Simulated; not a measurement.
A relaxation computed with an electronic-structure code, from input to last step.

```yaml
crystal:
  lattice:
    - [3.14511002, 0.0, 0.0]
    - [0.0, 3.14511002, 0.0]
    - [0.0, 0.0, 3.0464399017]
  atoms:
    - { symbol: Ti, position: [0.5, 0.5, 0.5] }
    - { symbol: Re, position: [0.0, 0.0, 0.0] }
basis:
  ecutwfc: 420
kpoints:
  mp_grid: { grid: [16, 16, 16] }
hamiltonian:
  xc: pbesol
scf:
  occupations: { method: gaussian, width: 0.1 }
output:
  forces: true
  stress: true
  eigenvalues: true
relax:
  adjacent_minimum: "off"
  f_tol: 0.008
  max_steps: 40
  cell: { stress_tol: 0.015, fix: [a, b, gamma] }
```

```bash
dft run input.yaml --threads 1 --pin off --max-ram 2560MiB --backend cpu --events-out ev --progress --plain --runs-dir out
```

Method: DFT PBEsol, scalar-relativistic, plane waves, PAW.

Of 5 frames 4 are shown, positions in Å and forces in eV/Å; the SCF threshold varies from step to step. Steps run on the plane waves of an earlier cell, with a Pulay correction in the pressure. The basis is chosen afresh for the last frame, the zero of the energies, and at times for earlier ones too; energy and pressure can step there, also at an unchanged geometry. Where two frames share a geometry here, they differ by under 2 meV/atom and 0.3 GPa. The mark taken_back stands on steps that the optimiser undid.

```xyz
2
Lattice="3.1451 0.0000 0.0000 0.0000 3.1451 0.0000 0.0000 0.0000 3.0464" Properties=species:S:1:pos:R:3:forces:R:3 pbc="T T T" step=1 free_energy_over_end_meV_per_atom=0.67 pressure_GPa=-6.22
Ti    1.5726    1.5726    1.5232    0.0000    0.0000    0.0000
Re    0.0000    0.0000    0.0000    0.0000    0.0000    0.0000
2
Lattice="3.1451 0.0000 0.0000 0.0000 3.1451 0.0000 0.0000 0.0000 3.0035" Properties=species:S:1:pos:R:3:forces:R:3 pbc="T T T" step=2 free_energy_over_end_meV_per_atom=1.08 pressure_GPa=-2.83 taken_back
Ti    1.5726    1.5726    1.5018    0.0000    0.0000    0.0000
Re    0.0000    0.0000    0.0000    0.0000    0.0000    0.0000
2
Lattice="3.1451 0.0000 0.0000 0.0000 3.1451 0.0000 0.0000 0.0000 3.0283" Properties=species:S:1:pos:R:3:forces:R:3 pbc="T T T" step=3 free_energy_over_end_meV_per_atom=-0.04 pressure_GPa=-4.83
Ti    1.5726    1.5726    1.5142    0.0000    0.0000    0.0000
Re    0.0000    0.0000    0.0000    0.0000    0.0000    0.0000
2
Lattice="3.1451 0.0000 0.0000 0.0000 3.1451 0.0000 0.0000 0.0000 3.0278" Properties=species:S:1:pos:R:3:forces:R:3 pbc="T T T" step=5 free_energy_over_end_meV_per_atom=0.00 pressure_GPa=-4.79
Ti    1.5726    1.5726    1.5139    0.0000    0.0000    0.0000
Re    0.0000    0.0000    0.0000    0.0000    0.0000    0.0000
```

Time: 60 s on 1 thread of Arm Neoverse V2, with other jobs on the host, peak memory 0.48 GiB.

Spin–orbit coupling is left out, which can shift energies with elements as heavy as these.